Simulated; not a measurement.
Here is the system:

CoO:
```cif
data_Co2O2
_chemical_formula_sum 'Co2 O2'
_space_group_name_H-M_alt 'P 1'
_space_group_IT_number 1
_cell_length_a 2.92214
_cell_length_b 2.92214
_cell_length_c 5.10641
_cell_angle_alpha 90.000
_cell_angle_beta 90.000
_cell_angle_gamma 120.000
loop_
_space_group_symop_operation_xyz
  'x, y, z'
loop_
_atom_site_label
_atom_site_type_symbol
_atom_site_fract_x
_atom_site_fract_y
_atom_site_fract_z
_atom_site_occupancy
Co1 Co 0.00000 0.00000 0.00000 1
Co2 Co 0.00000 0.00000 0.50000 1
O1 O 0.33333 0.66667 0.25000 1
O2 O 0.66667 0.33333 0.75000 1
```
The run is spin-polarised.

This is the r²SCAN-relaxed structure.

Question: All from DFT-r²SCAN with PAW potentials, unless another level is named. Predict the magnetic order.

Answer: antiferromagnetic.

Question: Predict the Bader charges.

Answer: Co +1.28, O -1.28 e.

Space group P6_3/mmc (NiAs type). The start of the workflow was typed in or built on a structure type; neither database checked (COD, Materials Project) lists it. It is not the phase usual at ambient conditions (space group No. 225). The r²SCAN relaxation kept the symmetry of its start, as lowered by the spin order; its stability against distortions is not shown here. The final state is antiferromagnetic, chosen from 5 collinear starts compared on coarse meshes (ties went to the first, and starts can fall back to one state), not a proven ground state. Other orbital occupations within this spin state were not tried. No Hubbard U is applied.

Potentials: the earlier of the program's two PAW sets. The files were generated under PBE; for other functionals the program regenerates the frozen cores, and for LDA and PBEsol the local potential too.
